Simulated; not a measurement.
ZnSiP2 (chalcopyrite, I-42d) under volume change, DFT-HSE06 with PAW potentials, shape and atoms relaxed at each volume.

| V (Å³/atom) | E − E(relaxed) (meV/atom) | P (GPa) | gap on the k-mesh (eV) |
|---|---|---|---|
| 17.373 | 52.5 | 10.63 | 1.76 |
| 17.946 | 22.1 | 6.51 | 1.85 |
| 18.519 | 5.2 | 3.00 | 1.93 |
| 19.092 | 0.0 | 0.00 | 2.00 |
| 19.664 | 4.7 | -2.55 | 2.07 |
| 20.237 | 17.8 | -4.72 | 2.13 |
| 20.810 | 38.1 | -6.57 | 2.18 |

What does a third-order Birch–Murnaghan fit give for V₀, B₀ and B′?

V₀ = 19.09 Å³/atom, B₀ = 91.9 GPa, B′ = 4.3.

How does the gap respond to pressure near equilibrium?

dE_g/d ln V ≈ 2.3 eV, so dE_g/dP = −(dE_g/d ln V)/B₀ ≈ -25 meV/GPa (for the gap sampled on this mesh).

The HSE06 relaxation kept the symmetry of its start.

Potentials: the later of the program's two PAW sets.
